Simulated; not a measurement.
Screening note. A thin piezoelectric film on a fast substrate raises the frequency that a given finger pitch reaches and keeps the wave at the surface.

4H-SiC serves as the reference. Isotropic (polycrystal) averages. Wavelength 1.2 μm (twice a pitch of 0.6 μm); target 5 GHz. All rows have a gap at this level.

Where the numbers come from: v_l, v_t: LDA, elastic tensor, Hill average; density: LDA, relaxed cell.

Runs started from generated or typed cells of the structure named: 6H-SiC (a known polytype), Ge3N4 (spinel). Over 15 meV/atom above the lowest phase of their formula at hand: Ge3N4 (50 meV/atom, PBEsol). Spin–orbit coupling is left out unless named.

| crystal | v_l (km/s) | v_t (km/s) | density (g/cm³) |
|---|---|---|---|
| 4H-SiC, reference | 12.17 | 7.65 | 3.28 |
| ZnSnO3 (R3c) | 6.60 | 3.39 | 7.05 |
| Ge3N4 (Fd-3m) | 8.51 | 5.15 | 6.68 |
| 6H-SiC | 12.18 | 7.66 | 3.28 |

Definitions used: ν = (v_l² − 2v_t²)/(2(v_l² − v_t²)); v_R ≈ v_t (0.87 + 1.12ν)/(1 + ν); f = v_R/wavelength; pitch = v_R/2f.

Q: Work out Poisson ratio, Rayleigh speed, frequency and pitch for the target for Ge3N4.

A: 
ν = (8.51² − 2 × 5.15²)/(2 × (8.51² − 5.15²)) = 0.211; v_R = 5.15 × (0.87 + 1.12 × 0.211)/(1 + 0.211) = 4.705 km/s; f = 4.705/1.2 = 3.92 GHz; pitch for the target: 500 × 4.705/5 = 471 nm.

Q: Which order results for Rayleigh speed (highest first)?

A: The same steps for every row:

| crystal | Poisson ratio | Rayleigh speed (km/s) | frequency (GHz) | pitch for the target (nm) |
|---|---|---|---|---|
| 4H-SiC, reference | 0.173 | 6.938 | 5.78 | 694 |
| ZnSnO3 (R3c) | 0.321 | 3.155 | 2.63 | 316 |
| Ge3N4 (Fd-3m) | 0.211 | 4.705 | 3.92 | 471 |
| 6H-SiC | 0.173 | 6.947 | 5.79 | 695 |

By Rayleigh speed (highest first): 6H-SiC (6.947 ± 0.35) ≈ 4H-SiC (6.938 ± 0.35), Ge3N4 (4.705 ± 0.24), ZnSnO3 (3.155 ± 0.17). The ± follows from allowances picked for this note (v_l 5 %, v_t 5 %, 3 % for the model), carried to first order and added in quadrature; ≈ joins neighbours closer than their two ± added in quadrature. 0 of the 3 others clearly beat the reference on this figure.

Single-crystal speeds depend on cut and direction, and the film changes the speed. Where several phases of a formula are at hand, those over 0.1 eV/atom above the lowest were not drawn (by r²SCAN where it compared them, else by the largest value; a layered or molecular lowest phase counts only with a dispersion term); other phases could lie lower still. The rows are a sample of crystals with v_t over 3 km/s, picked without regard to agreement with measurement. Limits of the draw: gap over 0.3 eV, v_l over 1.45 v_t, v_t over 3 km/s; for moduli and speeds, an anisotropy index under 2.5, no layered crystals; no unfamiliar magnets, and cubic perovskites only if shown or known to be stable. As a rule kept out of such tables: 4f compounds, open-shell compounds run without a Hubbard term, cells found unstable in the tests at hand, cells close to a higher symmetry, and runs set to a pressure or over 12 % in volume from the crystal's fullest run.
